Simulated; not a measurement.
Input:

BeS (NiAs type, P6_3/mmc), a = b = 3.2710 Å, c = 5.2065 Å, α = β = 90.00°, γ = 120.00°.

This is the PBEsol-relaxed structure.

Q: All from the unnamed program at the PBEsol level (PAW), unless another level is named. Give the smallest direct gap on the standard path.

A: 3.40 eV.

Q: Give the HSE06 gap on the PBEsol cell.

A: 2.24 eV.

Q: What about the hole effective mass?

A: 0.19, 4.0, 4.0 mₑ (principal values).

Q: Give the weight of the valence-edge state by species (Voronoi cells).

A: S 82 %, Be 18 %.

The start of the workflow was typed in or built on a structure type; neither database checked (COD, Materials Project) lists it. COD files the formula under space group No. 216, so this cell is another polymorph or a model. Its standing as an ambient phase is unchecked. Symmetry was held in the PBEsol relaxation. At this level the phase is dynamically unstable (imaginary phonons).

Potentials: the earlier of the program's two PAW sets. The files were generated under PBE; for other functionals the program regenerates the frozen cores, and for LDA and PBEsol the local potential too.
